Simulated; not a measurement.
SbAs: stiffness from a series of strains

```yaml
crystal:
  lattice:
    - [2.01275, 1.16206, 3.61233]
    - [-2.01275, 1.16206, 3.61233]
    - [0.00000, -2.32412, 3.61233]
  atoms:
    - { symbol: Sb, position: [0.50000, 0.50000, 0.50000] }
    - { symbol: As, position: [0.00000, 0.00000, 0.00000] }
```

Atoms are numbered in the order listed.

The cell comes from COD entry 9001315, which wasn't checked; take it as a given geometry.

Spin–orbit coupling is left out, though it moves levels of the heavy atoms by tenths of an eV or more.

Level of theory: DFT, PBEsol, all-electron LAPW, scalar-relativistic.

Numerical set-up: a Γ-centred 11×11×11 k mesh, Fermi–Dirac smearing of 0.05 eV, basis error target 1 meV/atom, no spin polarisation.

The strain is applied along the Cartesian axes of the cell as listed (the other components stay zero). Fractional coordinates are held (clamped ions).

σ is the change of stress from the unstrained cell, whose pressure is -4.04 GPa (positive in compression); in σ tension is positive, so slopes are stress–strain coefficients at that pressure. In a metal the k mesh adds noise.

Only quantities that a quadratic follows smoothly over the whole series are listed; rougher ones are left out.

```
    εzz  σzz (GPa)  σxx (GPa)
-0.0200      -1.86      -1.01
-0.0100      -0.90      -0.49
 0.0000       0.00       0.00
 0.0200       1.69       0.88
```

Task: Fit the series and read off the stiffness at zero strain.

Result: Least-squares fits y = p0 + p1 x + p2 x² to the rows give σzz (GPa): p1 = 88.7, p2 = -220; σxx (GPa): p1 = 47.3, p2 = -160. So C33 = 89 GPa and C13 = 47 GPa, for these axes.

Task: One run, at εzz = 0.0100, is withheld. Predict its row.

Result: The fits give 0.87, 0.46; the run gave 0.86, 0.46.

Run times: 5 timed runs behind this (inputs of 2 atoms) took 31 to 50 s of wall time each (median 38 s), on one thread of Arm Neoverse V1 or Arm Neoverse V2. Launch command: `dft run input.yaml --threads 1 --pin off --max-ram 3072MiB --backend cpu --events-out ev --progress --plain --runs-dir out`. The hosts were shared, and the program was a development build.
